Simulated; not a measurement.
# What DFT gives for NiHg

```xyz
2
Lattice="3.0158 0.0000 0.0000 0.0000 3.0158 0.0000 0.0000 0.0000 3.1724" Properties=species:S:1:pos:R:3 pbc="T T T"
Ni    1.5079    1.5079    1.5862
Hg    0.0000    0.0000    0.0000
```

The numbers come from plane-wave PAW DFT: PBE, no spin polarisation, 420 eV, 11×11×11 Γ-centred k points, fermi-dirac occupations (width 0.1 eV). Nothing was relaxed.

(1) Is the cell too large or too small?

(2) How is the charge shared?

(3) What is the formation energy?

(4) Is there a gap?

(5) What do density and ELF say about some of the short contacts?

Origin: a database entry at a rescaled volume. Caveats: no spin polarisation, so a magnetic state may lie lower; atoms or cell far from equilibrium.

## Answers

(1) The pressure is 12.2 GPa (compression positive), so with the atoms held at these fractions the cell would first expand.

(2) Bader charges in e: Ni +0.16, Hg -0.16. In the mean Ni gives up most and Hg takes most.

(3) 0.24 eV an atom against the elements' usual phases (free molecules for gases, crystals otherwise, with no correction for O₂ or N₂), so at this geometry it isn't bound against them. Relaxing would lower it.

(4) It is a metal, with about 1.1 states/eV a cell as the mean within 0.25 eV of the Fermi level, mostly Ni d (67 %) and Ni s (13 %).

(5) Ni–Hg at 2.66 Å: least valence density 0.31 e/Å³ and ELF 0.23 there. Ni–Ni at 3.02 Å: least valence density 0.17 e/Å³ and ELF 0.23 there. Hg–Hg at 3.02 Å: least valence density 0.24 e/Å³ and ELF 0.18 there. Both are smooth PAW fields, read partly inside the augmentation spheres.

Run time: the run behind this (2 atoms in its input) took 12 s of wall time on one thread (processor not recorded). The program was a development build.
